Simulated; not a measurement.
YGe₂N₄:
```yaml
crystal:
  lattice:
    - [3.23190, 0.00000, 0.00000]
    - [-1.61595, 2.79891, 0.00000]
    - [0.00000, 0.00000, 41.00000]
  atoms:
    - { symbol: N, position: [0.33333, 0.66667, 0.40786] }
    - { symbol: Ge, position: [0.66667, 0.33333, 0.42186] }
    - { symbol: N, position: [0.66667, 0.33333, 0.46720] }
    - { symbol: Y, position: [0.00000, 0.00000, 0.50000] }
    - { symbol: N, position: [0.33333, 0.66667, 0.53280] }
    - { symbol: Ge, position: [0.33333, 0.66667, 0.57814] }
    - { symbol: N, position: [0.66667, 0.33333, 0.59214] }
```
The run is spin-polarised; directions of the spins, atom by atom: 0 0 ↑ 0 ↑ 0 0.
Free-standing layer in the xy plane with vacuum along z and no interaction between images.

Relaxed with PBE. Special points in fractions of this cell's reciprocal vectors: Γ (0.000, 0.000, 0.000); M (0.500, 0.000, 0.000); K (0.333, 0.333, 0.000).

Q: List the band energies nearest the Fermi level at these points for PBE in a plane-wave PAW code.

A: In eV from the Fermi level; about four levels below and three above (degenerate sets whole), none deeper than 8.9 eV; points with the same levels are listed once.

```csv
k,below,above
Γ ↑,-1.28 -1.23 -1.23 -0.58,0.20 0.20 1.28
M ↑,-1.32 -0.81 -0.19 -0.07,2.25 3.38 4.19
K ↑,-1.82 -0.63 -0.50 -0.50,5.24 5.24 5.97
Γ ↓,-1.15 -0.89 -0.89 -0.44,0.73 0.73 1.33
M ↓,-2.62 -1.79 -0.89 -0.66,0.07 0.44 2.28
K ↓,-1.43 -0.30 -0.30 -0.19,5.31 5.31 6.06
```

Space group P-3m1 (MA2Z4 (octahedral core, outer Z over the far inner Z)-type). The layer was typed in or built on a layer type; whether it exists free-standing was not checked. The PBE relaxation kept the symmetry of its start; whether a distortion lowers the energy is not shown. Magnetic state: ferromagnetic, the only order run, not a proven ground state. The moment sits mainly on the two inner N atoms, not on Y; an antiparallel order of the two was not tried. No Hubbard U is applied. Spin–orbit coupling is left out wherever it is not named.

Potentials: the later of the program's two PAW sets.
